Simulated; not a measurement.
A generated cell, not matched to a known phase here, of CuWO2: R-3m, hexagonal axes (No. 166), hR4; a = b = 2.7580 Å, c = 19.4394 Å, α = β = 90.00°, γ = 120.00°; Cu 3a (0.000, 0.000, 0.000); W 3b (0.000, 0.000, 0.500); O 6c (0.000, 0.000, 0.096). These are PBEsol (plane waves to 420 eV, PAW, scalar-relativistic) values and carry that method's errors. Element references, the lowest calculated here: W (Im-3m), Cu (Fm-3m), O (C2/m, ferromagnetic, forced by one molecule a cell; α-O2 is antiferromagnetic); gases are represented by their molecular solids.

Total energies (eV/atom, σ → 0; comparable only within this code, potentials and settings):

| phase | E (eV/atom) |
|---|---|
| CuWO2 (R-3m) | -4491.645 |
| W (Im-3m) | -10256.563 |
| Cu (Fm-3m) | -6588.774 |
| O (C2/m) | -558.291 |
| WO2 (P4₂/mnm) | -3793.003 |

Q: What is the formation energy of this R-3m form of CuWO2 from the elements?

A: E_f = -4491.645 − [1 × (-6588.774) + 1 × (-10256.563) + 2 × (-558.291)] / 4 = -1.16 eV/atom (-4.7 eV per formula unit).

Q: How does this cell stand against the other phases calculated?

A: It lies 0.30 eV/atom above their hull: CuWO2 → Cu + WO2 (WO2 P4₂/mnm, Cu Fm-3m) releases that much. A lower structure of this composition may exist.

Hull of the energies calculated here, no anion corrections, zero temperature, no zero-point energy; an uncalculated phase could lie lower. Values are rounded to 0.01 eV/atom. Not shown to be the ambient phase of their composition (a lower form may be missing, and a cell relaxed within its start's symmetry can be a saddle point): CuWO2 (R-3m), WO2 (P4₂/mnm, undistorted rutile; ambient WO2 is monoclinic, P2₁/c, with paired W atoms, and a lower WO2 would raise the distance above the hull). Spin-orbit coupling is missing from these energies, which matters for elements this heavy. The compounds carry no spin polarisation. No Hubbard U is applied.
